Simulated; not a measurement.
The relaxed structure here is a generated cell of HgTe: the first start was made by placing the elements on the sites of a structure type, and the end was not matched to a known phase here, so it may be hypothetical. Known forms of HgTe include space group No. 216.

One stationary structure of HgTe. Space group P6₃/mmc (No. 194), AFLOW prototype AB_hP8_194_ad_f (B_i, as in TiAs). These are r2SCAN (plane waves to 500 eV, PAW, scalar-relativistic) values and carry that method's errors.

```xyz
8
Lattice="4.3077 0.0000 0.0000 -2.1539 3.7306 0.0000 0.0000 0.0000 14.2317" Properties=species:S:1:pos:R:3 pbc="T T T"
Hg     0.0000     2.4871     1.7379
Hg     2.1539     1.2435     8.8537
Hg     2.1539     1.2435    12.4938
Hg     0.0000     2.4871     5.3780
Te     0.0000     0.0000     0.0000
Te     0.0000     0.0000     7.1158
Te     0.0000     2.4871    10.6737
Te     2.1539     1.2435     3.5579
```

| Item | Value |
|---|---|
| Volume per atom | 28.59 Å³ |
| Band gap | no gap (metallic) |
| Density of states at the Fermi level | about 0.39 states/eV/atom (0.05 eV Fermi–Dirac broadening, 13×13×4 k-mesh) |
| Shortest distances | Hg–Te 3.03 Å |
| k-mesh | 13×13×4 |

Band energies at high-symmetry points (eV from the Fermi level; labels of this space group; no spin-orbit coupling), from −5 eV up to 5.0 eV:

```csv
point,energies
Γ,-4.37 -4.13 -0.88 -0.85 -0.83 -0.83 -0.37 -0.37 -0.27 -0.27 0.22 0.22 2.12 2.25 3.01 4.22 4.74 4.74
M,-4.77 -3.98 -3.30 -3.28 -2.36 -1.40 -1.33 -1.22 -1.06 -0.49 -0.33 0.19 1.70 2.45 3.14 4.26 4.52 4.91
K,-4.66 -4.66 -3.47 -2.87 -2.87 -2.17 -2.14 -2.14 -2.12 -0.18 0.61 0.61 2.00 2.00 3.60
A,-2.65 -2.65 -0.68 -0.68 -0.68 -0.68 0.06 0.06 0.06 0.06 0.84 0.84 2.88 2.88 4.40 4.40 4.86 4.86 4.86 4.86
L,-4.72 -4.72 -2.54 -2.54 -2.07 -2.07 -2.07 -2.07 -0.35 -0.35 0.11 0.11 1.75 1.75 4.18 4.18
H,-4.46 -4.46 -3.38 -3.38 -3.10 -3.10 -1.37 -1.37 -0.93 -0.93 -0.19 -0.19 2.66 2.66 4.64 4.64 4.99 4.99
```

No spin polarisation in the result.

The run could not lose the symmetry of its start: the end is stationary, and may be a saddle point rather than a minimum.
